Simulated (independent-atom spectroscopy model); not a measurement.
# X-ray reflectivity of TiN / GaAs

Simulated: specular X-ray reflectivity by Parratt recursion with Névot-Croce roughness and Henke factors; no beam divergence or background; θ is the grazing angle of incidence, not 2θ. Photon energy 8047.8 eV; layers from the top.

```
layer  density (g/cm³)  thickness (nm)  roughness of its top (nm)
  TiN             5.17            2.09                       0.66
 GaAs             5.32       substrate                       0.57
```

(θ (°), log₁₀ R): (0.100, -0.02), (0.150, -0.02), (0.200, -0.04), (0.250, -0.05), (0.300, -0.13), (0.350, -0.92), (0.400, -1.34), (0.450, -1.65), (0.500, -1.90), (0.550, -2.11), (0.600, -2.30), (0.650, -2.47), (0.700, -2.63), (0.750, -2.78), (0.800, -2.92), (0.850, -3.06), (0.900, -3.19), (0.950, -3.31), (1.000, -3.43), (1.050, -3.56), (1.100, -3.68), (1.150, -3.80), (1.200, -3.91), (1.250, -4.03), (1.300, -4.15), (1.350, -4.27), (1.400, -4.39), (1.450, -4.52), (1.500, -4.64), (1.550, -4.77), (1.600, -4.89), (1.650, -5.02), (1.700, -5.15), (1.750, -5.28), (1.800, -5.41), (1.850, -5.55), (1.900, -5.68), (1.950, -5.82), (2.000, -5.96), (2.050, -6.09), (2.100, -6.23), (2.150, -6.36), (2.200, -6.50), (2.250, -6.63), (2.300, -6.76), (2.350, -6.89), (2.400, -7.01), (2.450, -7.13), (2.500, -7.25), (2.550, -7.36)

The reflectivity stays below one half from 0.35° on. Away from its ends the grid shows no minima deeper than 0.02 in log₁₀ R, and log₁₀ R is -7.4 at 2.55°.
